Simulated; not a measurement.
InAs (zinc blende, F-43m) under volume change, r²SCAN (plane waves, PAW), scaled uniformly.

```
V (Å³/atom)  E − E(relaxed) (meV/atom)  P (GPa)  gap on the k-mesh (eV)
-----------  -------------------------  -------  ----------------------
25.925                            49.7     6.79                    0.60
26.780                            20.8     4.13                    0.42
27.634                               ?        ?                       ?
28.489                             0.0     0.00                    0.08
29.344                               ?        ?                       ?
30.198                            16.1    -2.88                    0.00
31.053                            34.6    -4.01                    0.00
```

### Question
Some entries are withheld; supply them.

### Answer

- 29.344, E − E(relaxed) (meV/atom): 4.2
- 29.344, P (GPa): -1.54
- 29.344, gap on the k-mesh (eV): 0.00
- 27.634, E − E(relaxed) (meV/atom): 4.9
- 27.634, P (GPa): 1.89
- 27.634, gap on the k-mesh (eV): 0.25

### Question
What does a third-order Birch–Murnaghan fit give for V₀, B₀ and B′?

### Answer
V₀ = 28.50 Å³/atom, B₀ = 57.2 GPa, B′ = 4.8.

Symmetry was held in the r²SCAN relaxation. Spin–orbit coupling is left out wherever it is not named.

Potentials: the later of the program's two PAW sets.
